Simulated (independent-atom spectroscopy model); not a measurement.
# X-ray reflectivity of La / SiO₂

Calculated: specular X-ray reflectivity by Parratt recursion with Névot-Croce roughness and Henke factors; no beam divergence or background; θ is the grazing angle of incidence, not 2θ. Photon energy 8047.8 eV; layers from the top.

| layer | density (g/cm³) | thickness (nm) | roughness of its top (nm) |
| --- | --- | --- | --- |
| La | 5.81 | 2.74 | 0.64 |
| SiO₂ | 2.2 | substrate | 0.1 |

(θ (°), log₁₀ R): (0.100, -0.05), (0.150, -0.09), (0.200, -0.15), (0.250, -0.83), (0.300, -1.15), (0.350, -1.36), (0.400, -1.53), (0.450, -1.68), (0.500, -1.81), (0.550, -1.94), (0.600, -2.06), (0.650, -2.18), (0.700, -2.29), (0.750, -2.41), (0.800, -2.53), (0.850, -2.65), (0.900, -2.77), (0.950, -2.89), (1.000, -3.02), (1.050, -3.16), (1.100, -3.30), (1.150, -3.44), (1.200, -3.60), (1.250, -3.77), (1.300, -3.94), (1.350, -4.14), (1.400, -4.35), (1.450, -4.58), (1.500, -4.84), (1.550, -5.11), (1.600, -5.36), (1.650, -5.48), (1.700, -5.45), (1.750, -5.34), (1.800, -5.23), (1.850, -5.14), (1.900, -5.08), (1.950, -5.04), (2.000, -5.01), (2.050, -5.00)

The reflectivity stays below one half from 0.25° on. Away from its ends the grid shows 1 minimum deeper than 0.02 in log₁₀ R, and log₁₀ R is -5.0 at 2.05°.
